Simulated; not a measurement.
YSi2:
```cif
data_Si2Y
_chemical_formula_sum 'Y1 Si2'
_space_group_name_H-M_alt 'P6/mmm'
_space_group_IT_number 191
_space_group_name_Hall '-P 6 2'
_cell_length_a 4.10158
_cell_length_b 4.10158
_cell_length_c 3.95904
_cell_angle_alpha 90.000
_cell_angle_beta 90.000
_cell_angle_gamma 120.000
loop_
_atom_site_label
_atom_site_type_symbol
_atom_site_symmetry_multiplicity
_atom_site_Wyckoff_symbol
_atom_site_fract_x
_atom_site_fract_y
_atom_site_fract_z
_atom_site_occupancy
Y1 Y 1 a 0.00000 0.00000 0.00000 1
Si1 Si 2 d 0.33333 0.66667 0.50000 1
```

Relaxed at zero pressure with PBE (plane waves, PAW).

**Question.** The volume is lowered by 9 % and shape and atoms relax at that volume. What pressure results, and how do the axes share the change?

**Answer.** 9.5 GPa; a -2.5 %, b -2.5 %, c -4.2 %; the energy rises by 47 meV/atom.

**Question.** Give the new structure.

**Answer.** 
Space group P6/mmm (No. 191); a = b = 3.9973 Å, c = 3.7931 Å, α = β = 90.00°, γ = 120.00°

```json
[
 {"atom": "Y", "site": "1a", "symmetry": "6/mmm", "x": "0.0000", "y": "0.0000", "z": "0.0000"},
 {"atom": "Si", "site": "2d", "symmetry": "-6m2", "x": "0.3333", "y": "0.6667", "z": "0.5000"}
]
```

The phase is kept; no other phase was compared at this pressure.

Its axis ratio c/a = 0.97 departs by over 6 % from that of the usual cell of this phase: another minimum, or an error of the functional. The cell was relaxed with PBE under the symmetry of its start; whether a distortion lowers the energy is not shown. The run is not spin-polarised.

Potentials: the later of the program's two PAW sets.
